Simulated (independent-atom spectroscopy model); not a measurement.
Calculated thin-foil intensities (RBEB ionisation, xraylib yields and rates) for an ideal detector. Only a fixed set of main lines is modelled (Kα, Kβ; from Sc Lℓ, Lη, Lα, Lβ1-4,6,15, Lγ1-3; from Gd Mα and Mβ, which are rough), and Siegbahn partners within 80 eV are merged at their weighted mean. Lines under 0.5 % are left out. Conditions: 200 keV beam, spectrum up to 40 keV.

Problem. Which composition gives this spectrum?

```
energy (keV)  relative intensity
       0.525               100.0
       1.979                89.1
       2.052                34.5
       4.453                 2.1
       4.929                0.64
       5.031                52.8
       5.489                23.3
       5.497                 3.5
       5.593                 5.3
       5.851                 8.6
       6.327                 3.9
       6.610                 2.1
       8.041                 2.7
       9.167                55.8
       9.650                0.56
      10.510                 3.6
      10.525                0.66
      10.708                20.9
      10.868                 4.2
      10.919                10.2
      12.513                 4.0
      12.841                0.89
      12.924                 1.1
      35.550                 3.1
      36.026                 5.6
```

In this model the signal per atom, relative to the largest, is 0.321 for the peak at 0.525, 1.00 for the peak at 1.979, 0.593 for the peak at 5.031.

A. Pr₂Ir₂O₇
B. Pr₂Ir₃O₇
C. Pr₃IrO₇
D. Pr₂Ir₃O₅

Solution. A. Assignments: 0.525 O Kα1,2, 1.979 Ir Mα1,2, 2.052 Ir Mβ, 4.453 Pr Lℓ, 4.929 Pr Lη, 5.031 Pr Lα1,2, 5.489 Pr Lβ1, 5.497 Pr Lβ4, 5.593 Pr Lβ3, 5.851 Pr Lβ2,15, 6.327 Pr Lγ1, 6.610 Pr Lγ2,3, 8.041 Ir Lℓ, 9.167 Ir Lα1,2, 9.650 Ir Lη, 10.510 Ir Lβ4, 10.525 Ir Lβ6, 10.708 Ir Lβ1, 10.868 Ir Lβ3, 10.919 Ir Lβ2,15, 12.513 Ir Lγ1, 12.841 Ir Lγ2, 12.924 Ir Lγ3, 35.550 Pr Kα2, 36.026 Pr Kα1. Intensity over signal per atom gives O 100.0/0.321 ≈ 310, Ir 89.1/1.00 ≈ 89, Pr 52.8/0.593 ≈ 89, in the ratio 7 : 2 : 2.
